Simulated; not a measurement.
TiBr3:
```
CELL_PARAMETERS angstrom
      3.15480     1.82142     6.29905
     -3.15480     1.82142     6.29905
      0.00000    -3.64285     6.29905
ATOMIC_POSITIONS crystal
  Br 0.57695 0.26305 0.92050
  Br 0.26305 0.92050 0.57695
  Br 0.92050 0.57695 0.26305
  Br 0.42305 0.73695 0.07950
  Br 0.73695 0.07950 0.42305
  Br 0.07950 0.42305 0.73695
  Ti 0.66664 0.66664 0.66664
  Ti 0.33336 0.33336 0.33336
```

Relaxed with r²SCAN+D4. Special points in fractions of this cell's reciprocal vectors: Γ (0.000, 0.000, 0.000); T (0.500, 0.500, 0.500); H2 (0.778, 0.222, 0.500); H0 (0.500, -0.222, 0.222); L (0.500, 0.000, 0.000); S0 (0.361, -0.361, 0.000); S2 (0.639, 0.000, 0.361); F (0.500, 0.000, 0.500).

Q: List the band energies nearest the Fermi level at these points for DFT-r²SCAN+D4 with spin–orbit coupling with PAW potentials.

A: In eV from the Fermi level; about four levels below and three above (degenerate sets whole), none deeper than 8.9 eV; points with the same levels are listed once.

```tsv
k	below	above
Γ	-2.38 -2.38 -2.22 -2.22	0.15 0.15 0.15 0.15
T	-2.66 -2.66 -2.31 -2.31	0.17 0.17 0.19 0.19
H2	-0.07 -0.07 -0.03 -0.03	0.12 0.12 0.43 0.43
L	-0.17 -0.17 -0.06 -0.06	0.35 0.35 0.43 0.43
S0	-0.10 -0.10 -0.03 -0.03	0.09 0.09 0.42 0.42
F	-0.07 -0.07 -0.03 -0.03	0.28 0.28 0.38 0.38
```

Space group R-3. The workflow started from an entry of the Crystallography Open Database (COD), which files this formula under 2 space groups. Its standing as an ambient phase is unchecked. Symmetry was held in the r²SCAN+D4 relaxation; its stability against distortions is not shown here. The run is not spin-polarised.

Potentials: the later of the program's two PAW sets.
